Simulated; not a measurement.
A plane-wave DFT run (scalar-relativistic PAW potentials unless the input names others): input and command.

```yaml
crystal:
  lattice:
    - [5.949572682, 0.0, 0.0]
    - [0.0, -4.1314808065, 0.0]
    - [0.0, 0.0, -5.949572682]
  atoms:
    - { symbol: Sr, position: [0.0, 0.5, 0.5] }
    - { symbol: Mg, position: [0.5, 0.0, 0.5] }
    - { symbol: Sr, position: [0.5, 0.5, 0.0] }
    - { symbol: Mg, position: [0.0, 0.0, 0.0] }
basis:
  ecutwfc: 420
kpoints:
  mp_grid: { grid: [8, 8, 8] }
hamiltonian:
  xc: pbe
scf:
  occupations: { method: fermi_dirac, width: 0.3 }
  n_extra_bands: 0
  max_iter: 100
output:
  forces: true
  eigenvalues: true
  stress: true
```

```bash
dft run input.yaml --threads 1 --pin off --max-ram 2560MiB --backend cpu --events-out ev --progress --plain --runs-dir out
```

**Question.** What is wrong with this input?

**Answer.** The program refuses it, because of too few bands (scf.n_extra_bands: not typed → 0). Also changed, but not at fault: scf.occupations: {"method": "gaussian", "width": 0.1} → {"method": "fermi_dirac", "width": 0.3}. With the sound run's settings it is accepted.

Abridged log:
```
Error: inconsistent input (scf.n_extra_bands, scf.occupations.method): n_bands = 20 leaves no empty band above the 20 bands per channel that the deck's 40 electrons occupy, and the occupations search for the Fermi level (a smearing at a finite width, or tetrahedra): a level found among occupied bands alone can fill a metal as an insulator; raise scf.n_extra_bands until at least 21 bands are solved (omitted, it auto-derives to 27) (see scf.n_extra_bands in the input reference)
```